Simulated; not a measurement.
YN (rock salt, Fm-3m) under volume change, DFT-PBE with PAW potentials, scaled uniformly.

```json
[
 {"V (Å³/atom)": "13.431", "E − E(relaxed) (meV/atom)": "70.1", "P (GPa)": "18.35", "gap on the k-mesh (eV)": "0.03"},
 {"V (Å³/atom)": "13.874", "E − E(relaxed) (meV/atom)": "29.5", "P (GPa)": "11.25", "gap on the k-mesh (eV)": "0.10"},
 {"V (Å³/atom)": "14.317", "E − E(relaxed) (meV/atom)": "7.0", "P (GPa)": "5.19", "gap on the k-mesh (eV)": "0.16"},
 {"V (Å³/atom)": "14.760", "E − E(relaxed) (meV/atom)": "0.0", "P (GPa)": "0.01", "gap on the k-mesh (eV)": "0.21"},
 {"V (Å³/atom)": "15.202", "E − E(relaxed) (meV/atom)": "6.2", "P (GPa)": "-4.42", "gap on the k-mesh (eV)": "0.26"},
 {"V (Å³/atom)": "15.645", "E − E(relaxed) (meV/atom)": "23.8", "P (GPa)": "-8.20", "gap on the k-mesh (eV)": "0.30"},
 {"V (Å³/atom)": "16.088", "E − E(relaxed) (meV/atom)": "51.1", "P (GPa)": "-11.44", "gap on the k-mesh (eV)": "0.34"}
]
```

Task: What does a third-order Birch–Murnaghan fit give for V₀, B₀ and B′?

Result: V₀ = 14.76 Å³/atom, B₀ = 159 GPa, B′ = 4.2.

Symmetry was held in the PBE relaxation. The run is not spin-polarised. Scalar-relativistic: spin–orbit coupling is off unless named, which matters more the heavier the elements.

Potentials: the later of the program's two PAW sets.
